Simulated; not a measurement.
# Rb: stiffness from a series of strains

```
CELL_PARAMETERS angstrom
-2.80600 2.80600 2.80600
2.80600 -2.80600 2.80600
2.80600 2.80600 -2.80600
ATOMIC_POSITIONS crystal
Rb 0.00000 0.00000 0.00000
```

The cell is a measured one (Crystallography Open Database entry 9012874); the temperature and pressure of the measurement aren't taken into account, and nothing was relaxed.

All numbers below come from an electronic-structure code, DFT, PBEsol, all-electron LAPW, scalar-relativistic.

Sampling and basis: a Γ-centred 8×8×8 k mesh, Fermi–Dirac smearing of 0.05 eV, basis error target 1 meV/atom, no spin polarisation.

The strain is applied along the Cartesian axes of the cell as listed (the other components stay zero). Fractional coordinates are held (clamped ions).

σ is the change of stress from the unstrained cell, whose pressure is -0.06 GPa (positive in compression); in σ tension is positive, so slopes are stress–strain coefficients at that pressure. In a metal the k mesh adds noise.

Only quantities that a quadratic follows smoothly over the whole series are listed; rougher ones are left out.

```tsv
εzz	σzz (GPa)	σxx (GPa)
-0.0200	-0.05	-0.06
-0.0100	-0.03	-0.03
0.0000	0.00	0.00
0.0200	0.04	0.06
```

(1) Fit the series and read off the stiffness at zero strain.

(2) One run, at εzz = 0.0100, is withheld. Predict its row.

Answers

(1) Least-squares fits y = p0 + p1 x + p2 x² to the rows give σzz (GPa): p1 = 2.3, p2 = -6.8; σxx (GPa): p1 = 3, p2 = 2.7e-14. So C11 = 2 GPa and C12 = 3 GPa, which gives B = (C11 + 2 C12)/3 = 3 GPa.

(2) The fits give 0.02, 0.03; the run gave 0.02, 0.03.

Cost: 5 timed runs behind this took 2.4 to 2.9 s of wall time each (median 2.6 s), on one thread of Arm Neoverse V1 or Intel Xeon Platinum 8488C (Sapphire Rapids). Launch command: `dft run input.yaml --threads 1 --pin off --max-ram 3072MiB --backend cpu --events-out ev --progress --plain --runs-dir out`. The hosts were shared, and the program was a development build.
